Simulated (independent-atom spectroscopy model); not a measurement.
## Angle-resolved photoemission from 1.4 nm Hf on GaAs

Calculated: angle-resolved photoelectron peak ratio of a uniform film on a substrate, with effective attenuation lengths from TPP-2M inelastic mean free paths (nominal band gaps) corrected for elastic scattering by the single-scattering albedo, Dirac-Hartree-Slater cross sections, magic-angle geometry in the dipole approximation. Angles are from the surface normal. Film Hf (13.12 g/cm³) on GaAs (5.32 g/cm³), photon energy 1486.7 eV, peaks Hf 4d5/2 (film) and Ga 2p3/2 (substrate).

Attenuation lengths: 1.82 nm for the film peak in the film, 0.804 nm for the substrate peak in the film and 0.826 nm in the substrate.

The ratio is R = R∞·[1 − exp(−d/(L_f cos θ))]/exp(−d/(L_s cos θ)), with L_f and L_s the first two lengths and R∞ = 1.830 the ratio of the bulk signals, which holds the third.

```
emission angle (°)  film/substrate ratio
                 0                  5.60
                10                  5.81
                20                  6.52
                30                  8.04
                40                  11.3
                45                  14.2
                50                  19.2
                55                  28.1
```
